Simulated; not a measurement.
The relaxed structure here is a generated cell of NiSb: the first start was made by placing the elements on the sites of a structure type, and the end was not matched to a known phase here, so it may be hypothetical.

One starting cell of NiSb (a generated trial cell of NiSb in the CsCl structure type) was relaxed twice with the program (plane waves, PAW, scalar-relativistic): with PBEsol at 420 eV and with PBE at 420 eV. The PBEsol result:

Space group Pm-3m (No. 221); a = b = c = 3.212 Å, α = β = γ = 90.00°

| atom | site | symmetry | x | y | z |
|---|---|---|---|---|---|
| Ni | 1a | m-3m | 0.0000 | 0.0000 | 0.0000 |
| Sb | 1b | m-3m | 0.5000 | 0.5000 | 0.5000 |

```tsv
quantity	PBEsol	PBE
space group	Pm-3m	Pm-3m
volume (Å³/atom)	16.57	(withheld)
a (Å)	3.212	(withheld)
gap (eV, no spin-orbit coupling)	0.00	(withheld)
```

Q: Fill in the PBE column.

A: 
- volume (Å³/atom), PBE: 17.38
- a (Å), PBE: 3.264
- gap (eV, no spin-orbit coupling), PBE: 0.00

Both levels end in the same structure; PBE's volume is 4.9 % larger. Neither column is exact.

No spin polarisation in the result. The relaxed primitive cell holds an odd number of electrons. A magnetic state may lie lower.

The run could not lose the symmetry of its start: the end is stationary, and may be a saddle point rather than a minimum.

All atoms sit on sites fixed by symmetry, so only the cell could relax.

The program is a code for electronic structure.
